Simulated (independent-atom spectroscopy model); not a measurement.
## Electron backscattering and penetration of NdZnIn

Material: NdZnIn, density 7.343 g/cm³ (from a DFT-relaxed cell). Monte Carlo simulation with 6000 electron tracks, free-atom Dirac elastic cross sections and the Joy-Luo stopping power; no straggling, secondaries or channelling.

Input settings:

```yaml
task: "sem"
elements: ["Nd", "Zn", "In"]
counts: [1, 1, 1]
density: 7.343   # g/cm^3
beam_energy: [5, 7, 25]   # keV
tilt: 0   # deg
```

Beam tilt 0° from the normal.

| beam (keV) | backscatter coefficient | mean exit energy / beam energy | depth holding 99 % of tracks (nm) | median deposition depth (nm) | radius holding 90 % of exits (nm) |
| --- | --- | --- | --- | --- | --- |
| 5 | 0.39 | 0.73 | 150 | 45 | 73 |
| 7 | 0.39 | 0.73 | 250 | 73 | 130 |
| 25 | 0.41 | 0.74 | 1800 | 530 | 1000 |

Run: 1.4 s of CPU time on 1 thread of Intel(R) Xeon(R) Processor @ 2.60GHz (shared host), peak memory 0.87 GiB.
